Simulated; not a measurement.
A starting guess for Be:

```yaml
crystal:
  lattice:
    - [0.00000, 1.59716, 1.59716]
    - [1.59716, 0.00000, 1.59716]
    - [1.59716, 1.59716, 0.00000]
  atoms:
    - { symbol: Be, position: [0.00000, 0.00000, 0.00000] }
```

Problem. What pressure does PBE in a plane-wave PAW code find here?

Solution. -3.6 GPa.

Problem. Cell and atoms are relaxed under the start's symmetry. What changes?

Solution. The volume shrinks by 3.1 % and the energy changes by -3 meV/atom; space group Fm-3m. Structure at the end of this first relaxation, on an 18×18×18 k-mesh:
```yaml
crystal:
  lattice:
    - [0.00000, 1.58024, 1.58024]
    - [1.58024, 0.00000, 1.58024]
    - [1.58024, 1.58024, 0.00000]
  atoms:
    - { symbol: Be, position: [0.00000, 0.00000, 0.00000] }
```

The start of the workflow was typed in or built on a structure type; neither database checked (COD, Materials Project) lists it. It is not the phase usual at ambient conditions (space group No. 194). The PBE relaxation kept the symmetry of its start; whether a distortion lowers the energy is not shown.

Potentials: the earlier of the program's two PAW sets.
